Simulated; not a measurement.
The relaxed structure here is a generated cell of TiSi2: the first start was made by a random draw of sites in a space group, and the end was not matched to a known phase here, so it may be hypothetical. Known forms of TiSi2 include space group No. 63, 70.

A relaxed structure of TiSi2. Space group P4/mmm (No. 123). These are PBE (plane waves to 420 eV, PAW, scalar-relativistic) values and carry that method's errors.

```cif
data_Si2Ti
_chemical_formula_sum 'Si2 Ti1'
_space_group_name_H-M_alt 'P4/mmm'
_space_group_IT_number 123
_space_group_name_Hall '-P 4 2'
_cell_length_a 2.76652
_cell_length_b 2.76652
_cell_length_c 5.98855
_cell_angle_alpha 90.000
_cell_angle_beta 90.000
_cell_angle_gamma 90.000
loop_
_atom_site_label
_atom_site_type_symbol
_atom_site_symmetry_multiplicity
_atom_site_Wyckoff_symbol
_atom_site_fract_x
_atom_site_fract_y
_atom_site_fract_z
_atom_site_occupancy
Si1 Si 2 g 0.00000 0.00000 0.19684 1
Ti1 Ti 1 d 0.50000 0.50000 0.50000 1
```

```yaml
volume_per_atom: 15.28 Å³
band_gap: no gap (metallic)
Density of states at the Fermi level: about 0.21 states/eV/atom (0.05 eV Fermi–Dirac broadening, 17×17×8 k-mesh)
shortest_distances: Si–Si 2.36 Å; Si–Ti 2.67 Å; Ti–Ti 2.77 Å
k-mesh: 17×17×8
```

No spin polarisation in the result.

The run could not lose the symmetry of its start, so the end can be a saddle point.
